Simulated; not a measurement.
Here is the system:

hypothetical PdGe (rock salt), conventional cell a = b = c = 5.1660 Å, α = β = γ = 90.00°. The calculation uses the primitive cell of 2 atoms, to which meshes and values per cell refer.

The volume is varied about the relaxed value V₀ at fixed cell shape. Symmetry pins the atoms to their sites.

All values below come from r2SCAN (plane waves to 500 eV, PAW, scalar-relativistic). k mesh 16×16×16 (Γ-centred), Fermi-Dirac smearing 0.05 eV. The energy includes the smearing's −TS. Compression counts positive. PdGe is run without spin polarisation. PdGe was placed on the rocksalt prototype; in this space group it isn't among the measured cells at hand, so it is a hypothetical phase, unless it forms under other conditions; the measured ambient cells at hand have space group No. 62. PdGe was relaxed with its symmetry unable to fall. ΔE is measured from the relaxed starting cell.

The scan covers V/V₀ from 0.940 to 1.060 in 9 points.

What is ΔE at V/V₀ = 0.940?

26 meV/atom.

What pressure does the cell carry at V/V₀ = 0.940?

8.7 GPa.

What is ΔE at V/V₀ = 1.060?

21 meV/atom.

(Under strain, the slope of the energy per volume gives the stress and its curvature an elastic modulus.)
